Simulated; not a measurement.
**CaC2-type AcC₂**

Level of theory: DFT, PBEsol, scalar-relativistic, no spin polarisation; plane waves to 600 eV with PAW datasets, Γ-centred 12×12×12 mesh, 0.05 eV Gaussian smearing. The datasets are the program's generated set soft_2.

```
Ac C
1.0
    -2.01888    2.01888    3.37618
     2.01888   -2.01888    3.37618
     2.01888    2.01888   -3.37618
Ac C
1 2
Cartesian
  0.0000 0.0000 0.0000
  0.0000 0.0000 2.7288
  0.0000 0.0000 4.0236
```

The structure was built from a prototype; whether the compound forms in it isn't claimed.

The cell above was scaled in volume, and shape and atoms were relaxed at each volume within its symmetry. Energies are counted from the cell above.

Cell and atoms are those of this level's equilibrium.

```
V (Å³/atom)  ΔE (meV/atom)  P from the stress (GPa)
     17.614           8.34                     3.92
     17.981           1.87                     1.79
     18.348           0.00                    -0.10
     18.715           2.24                    -1.82
     19.082           8.17                    -3.34
```

Problem. Do the energies and the pressures agree? Compare −ΔE/ΔV between neighbouring points (1 meV/Å³ = 0.1602 GPa) with the mean of their pressures.

Solution. 
```csv
interval (Å³/atom),−ΔE/ΔV (GPa),mean P (GPa)
17.61 to 17.98,2.8,2.9
17.98 to 18.35,0.8,0.8
18.35 to 18.71,-1.0,-1.0
18.71 to 19.08,-2.6,-2.6
```
They differ by 0.03 GPa at most.

Problem. What do the two routes give for V0, B0 and B0′?

Solution. A third-order Birch–Murnaghan fit of the energies: V0 = 18.32 Å³/atom, B0 = 90 GPa, B0′ = 4.6. A polynomial of P in ln V, with B = −dP/d ln V at P = 0: V0 = 18.33 Å³/atom, B0 = 91 GPa, B0′ = 4.5.

B0·V0 = 90.3 GPa × 18.32 Å³ = 10.32 eV/atom sets the scale: near the minimum ΔE ≈ ½ B0 V0 x², with x = V/V0 − 1, and a pressure of 0.9 GPa squeezes the volume by about 1 %. At the ends of the curve: x = −3.9 % predicts 7.8 meV/atom and the run gives 8.3; x = +4.1 % predicts 8.8 meV/atom and the run gives 8.2. The lopsidedness is anharmonic: atoms resist being pushed together more than being pulled apart.

Spin–orbit coupling, which matters for such heavy elements, is left out. The cell is a metal with an odd number of electrons, and spin polarisation wasn't tried.

Wall-clock times with 3 atoms in the input, where recorded: PBEsol single point, 24 s; PBEsol fixed-volume relaxation (4 runs), 23 to 36 s each. They ran on 4 threads of Intel Xeon Platinum 8259CL (Skylake/Cascade Lake), where recorded. Launch command of the longest: `dft run input.yaml --threads 4 --pin off --max-ram 4096MiB --backend cpu --events-out ev --progress --plain --runs-dir out`. Each time covers all that its run computed. Some hosts were shared, and the program was a development build.
